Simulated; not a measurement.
Relaxed Hf2Ge (space group I4/mcm):

```xyz
6
Lattice="-3.3004 3.3004 2.6433 3.3004 -3.3004 2.6433 3.3004 3.3004 -2.6433" Properties=species:S:1:pos:R:3 pbc="T T T"
Hf     1.0252     2.2753     2.6433
Hf     2.2753     1.0252     0.0000
Hf     1.0252     4.3256     0.0000
Hf     2.2753    -1.0252     2.6433
Ge     0.0000     0.0000     3.9650
Ge     0.0000     0.0000     1.3217
```

These are r2SCAN (plane waves to 500 eV, PAW, scalar-relativistic) values and carry that method's errors. k mesh 9×9×9 (Γ-centred), Fermi-Dirac smearing 0.05 eV. With partly filled bands, energies and forces of such displacements shift with the k mesh and the smearing. Hf2Ge is run without spin polarisation. Hf2Ge was relaxed with its symmetry unable to fall. Spin-orbit coupling is left out, though Hf is heavy. This structure of Hf2Ge comes from the Materials Project and wasn't matched to a measured cell, so whether it has been observed is unchecked.

One atom of the cell was then moved (with its periodic images), all else fixed, and the forces (eV/Å) came out as:

```csv
atom,Fx,Fy,Fz
Hf1,-0.391,-0.350,-0.300
Hf2,0.391,0.350,-0.300
Hf3,0.350,-0.391,-0.300
Hf4,-0.350,0.391,-0.300
Ge5,0.000,0.000,-1.045
Ge6,0.000,0.000,2.244
```

Problem. Which atom was moved, and by which vector (Å)?

Solution. Ge6, by (0.00, 0.00, -0.21), 0.21 Å in all.

(A displaced cell: forces are minus the slopes of the energy, force constants its curvatures, and phonons follow from these.)
